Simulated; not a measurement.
**Question.** Name crystals whose computed values (plane-wave PAW PBEsol) fall in these windows: highest Γ mode, no LO–TO term (cm⁻¹) 510 to 640; B₀ by P(V) fit (GPa) 100 to 120.

**Answer.** 

```json
[
 {"crystal": "Ga2PN, P3m1 (Ga on 1a, Ga on 1c, P on 1a, N on 1c)", "highest Γ mode, no LO–TO term (cm⁻¹)": "563", "B₀ by P(V) fit (GPa)": "111"},
 {"crystal": "BeS, P6_422 (Be on 3c, S on 3d)", "highest Γ mode, no LO–TO term (cm⁻¹)": "633", "B₀ by P(V) fit (GPa)": "105"},
 {"crystal": "MgO, P4_2/mnm (Mg on 4g, O on 4f)", "highest Γ mode, no LO–TO term (cm⁻¹)": "602", "B₀ by P(V) fit (GPa)": "104"}
]
```
Others may fit too.

Typed or built starts, not in the databases checked: Ga2PN, P3m1 (Ga on 1a, Ga on 1c, P on 1a, N on 1c); BeS, P6_422 (Be on 3c, S on 3d); MgO, P4_2/mnm (Mg on 4g, O on 4f). Not the usual ambient phase: BeS, P6_422 (Be on 3c, S on 3d); MgO, P4_2/mnm (Mg on 4g, O on 4f). All cells were relaxed under the symmetry of their starts (and spin orders); stability against distortions was not tested throughout. Spin–orbit coupling is left out wherever it is not named.

Potentials: the earlier of the program's two PAW sets. The files were generated under PBE; for other functionals the program regenerates the frozen cores, and for LDA and PBEsol the local potential too.
